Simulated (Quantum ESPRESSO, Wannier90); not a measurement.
Tight-binding from DFT: TiS$_{2}$ monolayer

```
begin unit_cell_cart
ang
    3.4257400577    0.0000000000    0.0000000000
   -1.7128700288    2.9667779167    0.0000000000
    0.0000000000    0.0000000000   16.8047019512
end unit_cell_cart
begin atoms_frac
Ti   0.3333333333 -0.3333333333  0.0000161131
S    0.0000000000  0.0000000000 -0.0834499166
S   -0.3333333333  0.3333333333  0.0834499166
end atoms_frac
```

Structure: Materials Project mp-2156, symmetrised, not relaxed again. Computed values, not measurements, from PBEsol: Quantum ESPRESSO (norm-conserving PseudoDojo potentials, cutoff 68 Ry, no spin polarisation, no spin-orbit coupling) on a Γ-centred 12×12×1 mesh, then Wannier90. Density: 12×12×1 mesh, cold smearing 0.01 Ry. The layer is cut from the bulk entry, unrelaxed, and repeats every 16.8 Å along c. The gap is small at this level and was sampled on the meshes and a path alone.

A tight-binding model is made by disentanglement and projection with no localisation steps (num_iter = 0), so the 11 orbitals stay atom-like: hydrogen-like Ti: d; S: p, axes along x, y, z; frozen window up to 1.58 eV relative to the valence-band maximum. It follows pw.x to 0.3 meV rms for states up to 1.1 eV relative to the valence-band maximum. Matrix elements depend on this choice of orbitals and windows.

The 45 largest hoppings ⟨m,0|H|n,R⟩ between different sites (one of each Hermitian pair; signs follow the real orbitals' lobes; the list may end inside a set of equal values):

| m | n | R | distance of the centres (Å) | t (eV) |
|---|---|---|---|---|
| Ti1 dyz | S3 py | 1 0 0 | 2.37 | 1.355 |
| S2 py | Ti1 dyz | 0 1 0 | 2.37 | -1.355 |
| S3 px | Ti1 dxz | 0 1 0 | 2.38 | 0.883 |
| Ti1 dxz | S3 px | 1 -1 0 | 2.38 | 0.883 |
| S2 px | Ti1 dxz | 0 0 0 | 2.38 | -0.882 |
| Ti1 dxz | S2 px | 1 0 0 | 2.38 | -0.882 |
| Ti1 dx2-y2 | S3 pz | 1 0 0 | 2.46 | -0.875 |
| S2 pz | Ti1 dx2-y2 | 0 1 0 | 2.46 | 0.875 |
| S3 px | Ti1 dyz | 0 1 0 | 2.38 | 0.818 |
| S3 py | Ti1 dxz | 0 1 0 | 2.40 | 0.818 |
| Ti1 dxz | S3 py | 1 -1 0 | 2.40 | -0.818 |
| Ti1 dyz | S3 px | 1 -1 0 | 2.38 | -0.818 |
| S2 px | Ti1 dyz | 0 0 0 | 2.38 | 0.818 |
| S2 py | Ti1 dxz | 0 0 0 | 2.40 | 0.818 |
| Ti1 dxz | S2 py | 1 0 0 | 2.40 | -0.818 |
| Ti1 dyz | S2 px | 1 0 0 | 2.38 | -0.818 |
| Ti1 dxy | S3 pz | 1 -1 0 | 2.46 | -0.758 |
| S3 pz | Ti1 dxy | 0 1 0 | 2.46 | 0.758 |
| S2 pz | Ti1 dxy | 0 0 0 | 2.46 | 0.757 |
| Ti1 dxy | S2 pz | 1 0 0 | 2.46 | -0.757 |
| Ti1 dxy | S3 px | 1 0 0 | 2.41 | -0.725 |
| S2 px | Ti1 dxy | 0 1 0 | 2.41 | 0.725 |
| S3 px | S3 px | 1 0 0 | 3.43 | 0.718 |
| S2 px | S2 px | 1 0 0 | 3.43 | 0.718 |
| S3 py | Ti1 dx2-y2 | 0 1 0 | 2.40 | -0.695 |
| Ti1 dx2-y2 | S3 py | 1 -1 0 | 2.40 | -0.694 |
| S2 py | Ti1 dx2-y2 | 0 0 0 | 2.40 | 0.694 |
| Ti1 dx2-y2 | S2 py | 1 0 0 | 2.40 | 0.694 |
| Ti1 dxy | S3 px | 1 -1 0 | 2.38 | -0.633 |
| S3 px | Ti1 dxy | 0 1 0 | 2.38 | -0.633 |
| S2 px | Ti1 dxy | 0 0 0 | 2.38 | 0.632 |
| Ti1 dxy | S2 px | 1 0 0 | 2.38 | 0.632 |
| S3 pz | Ti1 dz2 | 0 1 0 | 2.46 | -0.607 |
| Ti1 dz2 | S3 pz | 1 0 0 | 2.46 | -0.607 |
| Ti1 dz2 | S3 pz | 1 -1 0 | 2.46 | -0.607 |
| S2 pz | Ti1 dz2 | 0 0 0 | 2.46 | 0.606 |
| S2 pz | Ti1 dz2 | 0 1 0 | 2.46 | 0.606 |
| Ti1 dz2 | S2 pz | 1 0 0 | 2.46 | 0.606 |
| Ti1 dx2-y2 | S3 py | 1 0 0 | 2.37 | -0.602 |
| S2 py | Ti1 dx2-y2 | 0 1 0 | 2.37 | 0.602 |
| Ti1 dxz | S3 px | 1 0 0 | 2.41 | -0.535 |
| S2 px | Ti1 dxz | 0 1 0 | 2.41 | 0.535 |
| S3 py | S3 py | 0 1 0 | 3.43 | 0.519 |
| S3 py | S3 py | 1 1 0 | 3.43 | 0.519 |
| S2 py | S2 py | 0 1 0 | 3.43 | 0.519 |
